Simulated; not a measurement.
Question: SrN₂ (MoSi2 or CaC2 type, I4/mmm) is relaxed with the unnamed program at the PBEsol level (PAW). What lattice parameters of the conventional cell result?

Answer: a = 3.769 Å, c = 6.215 Å.

Question: Give the free coordinates with the occupied sites.

Answer: In one choice of origin and axes:

```
atom  site  symmetry       x       y       z
----  ----  --------  ------  ------  ------
Sr      2a     4/mmm  0.0000  0.0000  0.0000
N       4e       4mm  0.0000  0.0000  0.3999
```

Question: Is it a metal or does it have a gap at this level?

Answer: No gap at this level.

The workflow started from a Materials Project entry (that database holds measured and hypothetical structures alike); the Crystallography Open Database copy checked does not list it. Its standing as an ambient phase is unchecked. The cell was relaxed with PBEsol under the symmetry of its start; its stability against distortions is not shown here. Spin–orbit coupling is left out wherever it is not named.

Potentials: the later of the program's two PAW sets.
